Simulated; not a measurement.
A run. Input:

Input:
```yaml
crystal:
  lattice:
    - [3.0793784583, 0.0, 0.0]
    - [-1.5396892292, 2.6668199728, 0.0]
    - [0.0, 0.0, 20.1370291561]
  atoms:
    - { symbol: Si, position: [0.3333333333, 0.6666666667, 0.2501072203] }
    - { symbol: Si, position: [0.6666666667, 0.3333333333, 0.7501072203] }
    - { symbol: C, position: [0.3333333333, 0.6666666667, 0.9689144467] }
    - { symbol: C, position: [0.6666666667, 0.3333333333, 0.4689144467] }
    - { symbol: C, position: [0.0, 0.0, 0.0938601393] }
    - { symbol: C, position: [0.0, 0.0, 0.5938601393] }
    - { symbol: C, position: [0.3333333333, 0.6666666667, 0.3441204876] }
    - { symbol: C, position: [0.6666666667, 0.3333333333, 0.8441204876] }
    - { symbol: C, position: [0.3333333333, 0.6666666667, 0.71873641] }
    - { symbol: C, position: [0.6666666667, 0.3333333333, 0.21873641] }
    - { symbol: Si, position: [0.3333333333, 0.6666666667, 0.6249933276] }
    - { symbol: Si, position: [0.6666666667, 0.3333333333, 0.1249933276] }
    - { symbol: Si, position: [0.0, 0.0, 0.0000911524] }
    - { symbol: Si, position: [0.0, 0.0, 0.5000911524] }
    - { symbol: Si, position: [0.3333333333, 0.6666666667, 0.875176816] }
    - { symbol: Si, position: [0.6666666667, 0.3333333333, 0.375176816] }
kpoints:
  mp_grid: { grid: [10, 10, 2] }
  band_path:
    path:
      - [[0.0, 0.0, 0.0], [0.5, 0.0, 0.0], [0.3333333333, 0.3333333333, 0.0], [0.0, 0.0, 0.0], [0.0, 0.0, 0.5], [0.5, 0.0, 0.5], [0.3333333333, 0.3333333333, 0.5], [0.0, 0.0, 0.5]]  # Γ-M-K-Γ-A-L-H-A
      - [[0.5, 0.0, 0.5], [0.5, 0.0, 0.0]]  # L-M
      - [[0.3333333333, 0.3333333333, 0.5], [0.3333333333, 0.3333333333, 0.0]]  # H-K
      - [VBM, CBM]
    npoints: 7
basis: { xc_grid: 2 }
hamiltonian:
  xc: pbesol
  pseudopotentials: { kind: paw }
scf:
  n_extra_bands: 32
  convergence: { dr2_threshold: 0.0000000001 }
  occupations: { method: fixed }
checkpoint: { write: static.run }
output:
  forces: true
  stress: true
  eigenvalues: true
  cutoff_correction: 700 eV
  dos:
    e_range: [-15.0, 12.0]
    de: 0.05
    nscf_kmesh: { grid: [16, 16, 3] }
    projected: { site_lists: { cell: [C, Si] } }
```

Output (shortened):

```
Pseudopotential: Si, paw, valence charge 4
Pseudopotential: C, paw, valence charge 4
Functional definition: PBEsol
Crystal: 16 atoms, lattice volume = 165.368 Å³
Basis set: ecut = 420 eV, 3211 PW (Γ), exchange–correlation on 48×48×270 points (8 copies of the dense FFT grid, shifted against one another)
Bands: 64, of which v1, the nominal top of the filled ones, is band 32 counted from 1 (31 counted from 0)
Symmetry: 12 space group operations
Space group: P63mc (ITA 186), of the structure as read, at distance tolerance 5.5e-5 Å
k-points: 28 of 200
SCF iter   1: F=—  HF=-6949.705796 eV  |F-HF|=—  |Δ(HF+E_count)|=         —  Δρ=8.36e-3  dr2=1.40e-1  ethr=1.77e-3  ⟨swp⟩=4.0  Hψ=6649  notcnv=0  defer=816
preconditioner: auto → none
SCF iter   2: F=—  HF=-6949.665987 eV  |F-HF|=—  |Δ(HF+E_count)|=   3.98e-2  Δρ=2.34e-3  dr2=8.17e-3  ethr=2.19e-4  ⟨swp⟩=2.8  Hψ=2912  notcnv=0  defer=840
SCF iter   3: F=—  HF=-6949.664198 eV  |F-HF|=—  |Δ(HF+E_count)|=   1.79e-3  Δρ=8.11e-4  dr2=1.92e-3  ethr=1.28e-5  ⟨swp⟩=2.0  Hψ=1974  notcnv=0  defer=840
SCF iter   4: F=—  HF=-6949.664290 eV  |F-HF|=—  |Δ(HF+E_count)|=   9.20e-5  Δρ=5.30e-4  dr2=1.95e-3  ethr=3.00e-6  ⟨swp⟩=2.3  Hψ=1740  notcnv=0  defer=840
SCF iter   5: F=—  HF=-6949.664029 eV  |F-HF|=—  |Δ(HF+E_count)|=   2.61e-4  Δρ=2.64e-4  dr2=4.22e-4  ethr=3.00e-6  ⟨swp⟩=2.1  Hψ=1226  notcnv=0  defer=796
SCF iter   6: F=—  HF=-6949.663963 eV  |F-HF|=—  |Δ(HF+E_count)|=   6.64e-5  Δρ=7.94e-5  dr2=3.04e-5  ethr=6.59e-7  ⟨swp⟩=2.0  Hψ=1385  notcnv=0  defer=754
SCF iter   7: F=—  HF=-6949.663936 eV  |F-HF|=—  |Δ(HF+E_count)|=   2.65e-5  Δρ=1.21e-5  dr2=5.32e-7  ethr=4.74e-8  ⟨swp⟩=2.0  Hψ=1533  notcnv=0  defer=754
SCF iter   8: F=—  HF=-6949.663990 eV  |F-HF|=—  |Δ(HF+E_count)|=   5.34e-5  Δρ=5.25e-6  dr2=7.27e-8  ethr=8.31e-10  ⟨swp⟩=2.5  Hψ=2465  notcnv=0  defer=754
SCF iter  11: F=-6949.663990 eV  HF=-6949.663990 eV  |F-HF|=1.46e-11  |Δ(HF+E_count)|=  3.27e-10  Δρ=2.39e-7  dr2=4.68e-11  ethr=1.00e-12  ⟨swp⟩=11.6  Hψ=12153  notcnv=0
SCF 1 converged in 11 iterations: F = -6949.663990 eV  dr2 = 4.68e-11
NSCF: frozen V_eff on 28 k-points
NSCF: frozen V_eff on 28 k-points
NSCF: frozen V_eff on 28 k-points
NSCF: frozen V_eff on 28 k-points
NSCF: frozen V_eff on 18 k-points
NSCF: frozen V_eff on 8 k-points
NSCF: frozen V_eff on 8 k-points
NSCF: frozen V_eff on 8 k-points
NSCF: frozen V_eff on 5 k-points
NSCF: frozen V_eff on 5 k-points
NSCF: frozen V_eff on 74 k-points
NSCF: frozen V_eff on 60 k-points
SCF converged after 11 iterations
Free energy (F): -6949.663990 eV
Harris-Foulkes:  -6949.663990 eV  (|F-HF|=1.46e-11)
Internal energy: -6949.663990 eV  (E = F + TS)
E sigma→0 (E₀):  -6949.663990 eV
Estimated correction to a cutoff of 700 eV: -0.030132 eV
Fermi energy:    9.465566 eV
--- Per-component energies (eV) ---
  E_band       = 225.147436
  E_kinetic    = 1082.414995
  E_local      = -831.383342  (includes V_loc(G=0)·N_el)
  E_nonlocal   = 415.898732
  E_hartree    = 252.996402
  E_xc         = -837.069531
  E_vxc        = -873.328599  (∫ρ·V_xc dr)
  E_paw        = -4754.734703  (= ΣΔE_a)
  E_vpaw       = -74.447309  (= ΣTr[D̂ρ^β])
  E_aug_tail   = 0.000107  (compensation charges beyond the density's cutoff)
  E_ewald      = -2278.207938
  E_core_change = 0.421289  (= ΣΔE_core)
  E_smearing   =  0.000000  (= −TS)
  E_closure    = 0.000000  (closes the sum)
  Σ components = -6949.663990   (vs F -6949.663990, Δ=0.00e0)
  [band-id]    e_kinetic+e_local+e_nonlocal+2·e_hartree+e_vxc+e_vpaw+e_augmentation_tail = 225.147387   (vs E_band 225.147436, Δ=-4.82e-5)
--- Forces (eV/Å), atoms counted from 1 ---
  atom   1  Si     0.00000000     0.00000000     0.00106081
  atom   2  Si     0.00000000     0.00000000     0.00106081
  atom   3  C      0.00000000     0.00000000    -0.00007404
  atom   4  C      0.00000000     0.00000000    -0.00007404
  atom   5  C      0.00000000     0.00000000    -0.00036188
  atom   6  C      0.00000000     0.00000000    -0.00036188
  atom   7  C      0.00000000     0.00000000    -0.00148327
  atom   8  C      0.00000000     0.00000000    -0.00148327
  atom   9  C      0.00000000     0.00000000     0.00037525
  atom  10  C      0.00000000     0.00000000     0.00037525
  atom  11  Si     0.00000000     0.00000000    -0.00022986
  atom  12  Si     0.00000000     0.00000000    -0.00022986
  atom  13  Si     0.00000000     0.00000000     0.00020445
  atom  14  Si     0.00000000     0.00000000     0.00020445
  atom  15  Si     0.00000000     0.00000000     0.00050894
  atom  16  Si     0.00000000     0.00000000     0.00050894
  max |Σ_I F_I| component: 7.63e-7 eV/Å
--- Stress (GPa, compression-positive) ---
       -0.004911       0.000000       0.000000
        0.000000      -0.004911       0.000000
        0.000000       0.000000       0.010730
  P = ⅓ Tr σ = 0.0003 GPa (0.003 kbar)
--- Band table (eV; the first three rows and the last of 28) ---
  k-point 0: bands = ["-6.0040", "-5.7160", "-5.6789", "-4.8101", "-4.7922", "-3.4491", "-3.4198", "-2.3966", "0.8264", "2.3370", "2.3742", "5.1048", "5.1244", "7.9275", "7.9553", "8.3336", "8.3336", "8.4248", "8.4248", "8.5165", "8.5165", "8.7976", "8.7976", …
  k-point 1: bands = ["-5.9273", "-5.9273", "-5.3191", "-5.3191", "-4.1598", "-4.1598", "-2.7378", "-2.7378", "1.2915", "1.2915", "3.6773", "3.6773", "6.5750", "6.5750", "8.3642", "8.3642", "8.3642", "8.3642", "8.6332", "8.6332", "8.6332", "8.6332", "9.0085", …
  k-point 2: bands = ["-5.8295", "-5.5430", "-5.5055", "-4.6414", "-4.6231", "-3.2896", "-3.2601", "-2.2501", "0.9866", "2.4682", "2.5059", "5.1569", "5.1783", "7.3784", "7.5129", "7.5966", "7.7103", "7.7587", "7.9970", "8.1345", "8.1442", "8.1946", "8.1995", …
  k-point 27: bands = ["-1.8831", "-1.8831", "-1.5677", "-1.5677", "-1.1907", "-1.1907", "-1.0002", "-1.0002", "1.9241", "1.9241", "2.0610", "2.0610", "2.3332", "2.3332", "2.7127", "2.7127", "3.6282", "3.6282", "4.0584", "4.0584", "4.6014", "4.6014", …
```

Cost: around 2.5 core-minutes (rough) on shared cores.

Space group P6_3mc. The workflow started from an entry of the Crystallography Open Database (COD). Its sites differ from those of the usual phase in this space group: another stacking or structure type. Symmetry was held in the PBEsol relaxation; its stability against distortions is not shown here.

Potentials: the later of the program's two PAW sets.

The program is a plane-wave DFT code.
